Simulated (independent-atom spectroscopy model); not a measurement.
Model calculation of the refractive index n = 1 − δ + i β from Henke atomic scattering factors, independent atoms; the tables cover 30 eV to 30 keV.

The intended calculation: YGePd, density 7.458 g/cm³, photon energy 524.9 eV.

**Question.** The run returned δ = 2.820e-04 and β = 2.160e-04. What was wrong with the input?

**Answer.** The density was typed ten times too small, and δ and β scale with it. The sound input gives δ = 2.820e-03 and β = 2.160e-03. The typed input was:

```yaml
formula: YGePd
density: 0.7458   # g/cm3
photon_energy: 524.9   # eV
```
